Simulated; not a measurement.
Sr:
Space group Im-3m (No. 229); a = b = c = 4.8104 Å, α = β = γ = 90.00°

| atom | site | symmetry | x | y | z |
|---|---|---|---|---|---|
| Sr | 2a | m-3m | 0.0000 | 0.0000 | 0.0000 |
(The calculation used a cell of 1 atom; values per cell refer to that cell.)

A property workflow with DFT-r²SCAN with PAW potentials, all on one shared machine, so costs are rough. They are CPU times relative to one bare SCF run on the 12×12×12 mesh, and much of their spread comes from the meshes listed.

| step | k-mesh, cutoff | relative cost |
|---|---|---|
| first relaxation (coarse mesh) | 10×10×10, 500 eV | 2 |
| final relaxation | 12×12×12, 500 eV | 2 |
| SCF, bands and DOS | 12×12×12, 500 eV | 4 |
| SCF and bands with spin–orbit coupling | 9×9×9, 500 eV | 6 |
| elastic tensor (finite strains) | 25×25×25, 500 eV | 100 |
| phonon dispersion (DFPT) | 16×16×16 (q 4×4×4), 500 eV | 500 |
| Bader charges | 12×12×12, 500 eV | 2 |
| six volumes for the equation of state | 12×12×12, 500 eV | 6 |

This is a known high-temperature phase of the composition, computed here at zero pressure and temperature. The cell was relaxed with r²SCAN under the symmetry of its start; phonons on a q-mesh show no instability. As this level gives no gap, shear constants depend on the k-mesh and smearing (Fermi–Dirac, 0.1 eV here). As this level gives no gap, phonon frequencies hold no LO–TO term and depend on the k-mesh and smearing (Fermi–Dirac, 0.1 eV here). Scalar-relativistic: spin–orbit coupling is off unless named, which matters more the heavier the elements.

Potentials: the later of the program's two PAW sets.
